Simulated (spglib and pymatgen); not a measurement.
## Ti₂AlN: a form to analyse

A powder of Ti2AlN is hexagonal.

Simulated powder pattern, Mo Kα, λ = 0.71073 Å (kinematic, ideal powder, no thermal factors, no anomalous dispersion; the 18 strongest lines at most, above 1 %, up to 2θ = 45°):

| 2θ (°) | I/Imax (%) |
|---|---|
| 5.98 | 26 |
| 15.83 | 15 |
| 16.11 | 4.5 |
| 18.01 | 18 |
| 18.23 | 100 |
| 19.90 | 4.3 |
| 24.06 | 20 |
| 27.60 | 22 |
| 28.26 | 1.6 |
| 31.58 | 17 |
| 31.97 | 1.9 |
| 33.15 | 16 |
| 33.27 | 14 |
| 36.48 | 2.6 |
| 36.93 | 4.4 |
| 39.99 | 1.7 |
| 42.43 | 5.8 |
| 43.75 | 10 |

### Question
What lattice and cell parameters give these lines?

### Answer
Centring P, a = 2.980 Å, b = 2.980 Å, c = 13.624 Å, α = 90.00°, β = 90.00°, γ = 120.00°. Lines: 5.98° (0002), 15.83° (1 0 -1 0), 16.11° (1 0 -1 1), 18.01° (0006), 18.23° (1 0 -1 3), 19.90° (1 0 -1 4), 24.06° (1 0 -1 6), 27.60° (1 1 -2 0), 28.26° (1 1 -2 2), 31.58° (1 0 -1 9), 31.97° (2 0 -2 0), 33.15° (1 1 -2 6), 33.27° (2 0 -2 3), 36.48° (0 0 0 12), 36.93° (2 0 -2 6), 39.99° (1 0 -1 12), 42.43° (2 0 -2 9), 43.75° (2 1 -3 3). The structure behind the pattern has space group P6₃/mmc (No. 194); the lines alone need not fix it.

Coordinates from mp-4978 of the Materials Project (computed, not measured). Worked out with spglib and pymatgen to 0.01 Å.
